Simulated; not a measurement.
A relaxed structure of La. Calculation: PBEsol (plane waves to 420 eV, PAW, scalar-relativistic).

```xyz
2
Lattice="1.8208 -3.1538 0.0000 1.8208 3.1538 0.0000 0.0000 0.0000 6.0022" Properties=species:S:1:pos:R:3 pbc="T T T"
La     1.8208     1.0517     1.5006
La     1.8208    -1.0517     4.5017
```

Task: Find the space group and the Wyckoff positions (tolerance 0.01 Å).

Result: Space group P6₃/mmc (No. 194); a = 3.6417 Å, b = 3.6417 Å, c = 6.0022 Å, α = 90.00°, β = 90.00°, γ = 120.00°

```csv
atom,site,symmetry,x,y,z
La,2c,-6m2,0.3333,0.6667,0.2500
```

This is the AFLOW prototype A_hP2_194_c (A3, as in Mg). It is a hypothetical cell for La, which is double hcp at ambient conditions.

The volume per atom is 34.47 Å³. The band gap comes out as no gap (metallic) and the density of states at the Fermi level is about 1.8 states/eV/atom (0.05 eV Fermi–Dirac broadening, 15×15×8 k-mesh).

The run was done without spin polarisation.

The run could not lose the symmetry of its start.

It was reached from a disturbed copy of a P4/nmm (No. 129) cell, against which it lies -0.05 eV/atom.
